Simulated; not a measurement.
LiF:
```
CELL_PARAMETERS angstrom
      3.03011     0.00000     0.00000
     -1.51505     2.62415     0.00000
      0.00000     0.00000     4.65643
ATOMIC_POSITIONS crystal
  Li 0.33333 0.66667 0.38403
  Li 0.66667 0.33333 0.88403
  F  0.33333 0.66667 0.99096
  F  0.66667 0.33333 0.49096
```

Tensor components refer to the Cartesian frame of this cell.

Task: Give the high-frequency dielectric tensor and the Born effective charge tensors of the independent atoms from DFPT, plane-wave PAW LDA.

Result: 
ε∞:
```
1.94  0.00  0.00
0.00  1.94  0.00
0.00  0.00  1.95
```
Z* of atom 1 (Li), rows: field, columns: displacement, in e:
```
0.97  0.00  0.00
0.00  0.97  0.00
0.00  0.00  0.99
```
Z* of atom 3 (F), rows: field, columns: displacement, in e:
```
-0.97   0.00   0.00
 0.00  -0.97   0.00
 0.00   0.00  -0.99
```

Space group P6_3mc (wurtzite). The first step of the workflow began from a Materials Project structure, measured or hypothetical; the Crystallography Open Database copy checked does not list it. It is not the phase usual at ambient conditions (space group No. 225). Symmetry was held in the LDA relaxation; phonons on a q-mesh show no instability.

Potentials: the later of the program's two PAW sets.
